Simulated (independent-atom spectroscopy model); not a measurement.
Simulated for a thin specimen: atoms × partial cross section (first Born approximation, Dirac-Hartree-Slater continuum), single scattering, no white lines or giant resonances. Listed are K, p, d and f edges from 35 to 3200 eV; where a pair is split by more than 0.35 of the window only the lower edge is given, and overlap of windows is ignored. Conditions: 100 keV beam, collection semi-angle 50 mrad, window 100 eV.

Q: Every element of the compound shows at least one peak. Which elements are present, and in what ratio?

| edge (eV) | relative intensity |
| --- | --- |
| 89 | 100.0 |
| 346 | 5.2 |
| 1022 | 5.9 |

In this model the signal per atom, relative to the largest, is 1.00 for the peak at 89, 0.569 for the peak at 346.

A: CaZn₁₁. Assignments: 89 Zn M2,3, 346 Ca L2,3, 1022 Zn L2,3. Intensity over signal per atom gives Zn 100.0/1.00 ≈ 100, Ca 5.2/0.569 ≈ 9.1, in the ratio 11 : 1.
